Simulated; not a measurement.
FePt:
```
FePt
1.0
    2.72923     0.00000     0.00000
    0.00000     2.72923     0.00000
    0.00000     0.00000     3.76305
Fe Pt
1 1
Direct
  0.00000   0.00000   0.00000
  0.50000   0.50000   0.50000
```
The run started spin-polarised and ended ferromagnetic.

Relaxed with PBE.

Task: Which orbitals make up the states near the Fermi level in DFT-PBE with PAW potentials?

Result: Within 0.5 eV of the Fermi level: Fe 3d 64 %, Pt 5d 23 %. Projections are on Löwdin-orthogonalised atomic valence shells; empty p or d shells of many metals are not among them.

Task: Tabulate the density of states.

Result: States/eV per cell of 2 atoms, in 0.25 eV bins, energy from the Fermi level.

| E (eV) | total | Pt 5d | Fe 3d | Pt 6s |
|---|---|---|---|---|
| -7.85 | 0.24 | 0.01 | 0.00 | 0.14 |
| -7.60 | 0.29 | 0.03 | 0.01 | 0.17 |
| -7.35 | 0.33 | 0.04 | 0.01 | 0.18 |
| -7.10 | 0.36 | 0.05 | 0.01 | 0.20 |
| -6.85 | 0.42 | 0.08 | 0.02 | 0.21 |
| -6.60 | 0.58 | 0.18 | 0.05 | 0.23 |
| -6.35 | 0.92 | 0.40 | 0.12 | 0.26 |
| -6.10 | 1.37 | 0.74 | 0.18 | 0.27 |
| -5.85 | 1.91 | 1.18 | 0.26 | 0.23 |
| -5.60 | 2.38 | 1.52 | 0.37 | 0.17 |
| -5.35 | 2.82 | 1.85 | 0.53 | 0.14 |
| -5.10 | 2.72 | 1.85 | 0.57 | 0.11 |
| -4.85 | 2.49 | 1.81 | 0.49 | 0.09 |
| -4.60 | 2.92 | 2.11 | 0.60 | 0.12 |
| -4.35 | 2.31 | 1.60 | 0.55 | 0.07 |
| -4.10 | 2.43 | 1.66 | 0.59 | 0.09 |
| -3.85 | 2.85 | 1.86 | 0.78 | 0.09 |
| -3.60 | 2.91 | 1.70 | 0.97 | 0.11 |
| -3.35 | 3.11 | 1.57 | 1.31 | 0.09 |
| -3.10 | 3.72 | 1.62 | 1.85 | 0.08 |
| -2.85 | 3.40 | 1.41 | 1.77 | 0.09 |
| -2.60 | 3.16 | 1.26 | 1.71 | 0.07 |
| -2.35 | 3.78 | 1.71 | 1.86 | 0.07 |
| -2.10 | 3.28 | 1.63 | 1.46 | 0.06 |
| -1.85 | 2.86 | 1.42 | 1.23 | 0.06 |
| -1.60 | 2.25 | 1.07 | 0.97 | 0.05 |
| -1.35 | 2.68 | 1.11 | 1.33 | 0.05 |
| -1.10 | 3.17 | 1.13 | 1.76 | 0.04 |
| -0.85 | 3.02 | 1.27 | 1.45 | 0.04 |
| -0.60 | 3.31 | 1.24 | 1.83 | 0.05 |
| -0.35 | 1.93 | 0.47 | 1.25 | 0.05 |
| -0.10 | 1.48 | 0.31 | 0.96 | 0.05 |
| 0.15 | 1.17 | 0.25 | 0.73 | 0.05 |
| 0.40 | 1.35 | 0.26 | 0.90 | 0.05 |
| 0.65 | 2.51 | 0.42 | 1.89 | 0.05 |
| 0.90 | 2.56 | 0.49 | 1.85 | 0.06 |
| 1.15 | 2.55 | 0.49 | 1.83 | 0.07 |
| 1.40 | 2.53 | 0.38 | 1.93 | 0.07 |
| 1.65 | 2.20 | 0.32 | 1.64 | 0.08 |
| 1.90 | 0.73 | 0.13 | 0.33 | 0.09 |
| 2.15 | 0.78 | 0.16 | 0.27 | 0.14 |
| 2.40 | 0.66 | 0.11 | 0.19 | 0.11 |
| 2.65 | 0.63 | 0.09 | 0.17 | 0.10 |
| 2.90 | 0.63 | 0.08 | 0.16 | 0.10 |
| 3.15 | 0.60 | 0.07 | 0.13 | 0.10 |
| 3.40 | 0.56 | 0.06 | 0.10 | 0.09 |
| 3.65 | 0.53 | 0.05 | 0.09 | 0.08 |
| 3.90 | 0.50 | 0.04 | 0.07 | 0.08 |
| 4.15 | 0.47 | 0.04 | 0.06 | 0.07 |
| 4.40 | 0.44 | 0.03 | 0.05 | 0.06 |
| 4.65 | 0.42 | 0.03 | 0.04 | 0.06 |

Space group P4/mmm (L1₀ or tetragonal B2). The cell was relaxed with PBE under the symmetry of its start. The final state is ferromagnetic, chosen from 5 collinear starts compared on coarse meshes (ties went to the first, and starts can fall back to one state), not a proven ground state. Textbook magnetic order: ferromagnetic. Spin–orbit coupling is left out wherever it is not named.

Potentials: the later of the program's two PAW sets.
